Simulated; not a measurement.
## TaN and its competing phases

Method: DFT PBE, scalar-relativistic, plane waves, PAW. All cells share a 420 eV cutoff and Γ-centred k meshes spaced at most about 0.3 Å⁻¹ (about 0.25 or finer for metals, 2π included). No spin polarisation.

Formation energies are uncorrected and refer to the elements' standard structures at the same level (N₂ as a molecule).

These are static total energies at zero pressure. These runs have no spin–orbit coupling, which can matter for Ta.

The competitors are the elements and 7 reference phases of this chemical system (from databases or known types: Ta2N, Ta3N, Ta3N5, Ta4N3, Ta4N5, Ta5N6, TaN), relaxed at the same level; other known phases may be missing.

The candidate was reached from: CrN type (Pmmn).

```
Ta N
1.0
     3.08051    0.00000    0.00000
     0.00000    4.34567    0.00000
     0.00000    0.00000    3.22335
Ta N
2 2
Direct
  0.50000 0.50000 0.69866
  0.00000 0.00000 0.30134
  0.00000 0.50000 0.20175
  0.50000 0.00000 0.79824
```

Question: Where does it stand against these competitors?

Answer: Not the lowest form: another structure of the same formula lies lower. Its formation energy is -0.853 eV/atom. The lowest competing phase at this composition is this:

```json
{"phase": "TaN", "space group": "P-62m (No. 189)", "source": "Materials Project", "share of atoms": "1.0000", "ΔE_f (eV/atom)": "-1.164"}
```

The candidate lies 0.31 eV/atom above this phase. The candidate matches no cell in the subsets of the Crystallography Open Database and the Materials Project at hand. The margin is far too high for a likely synthesis.
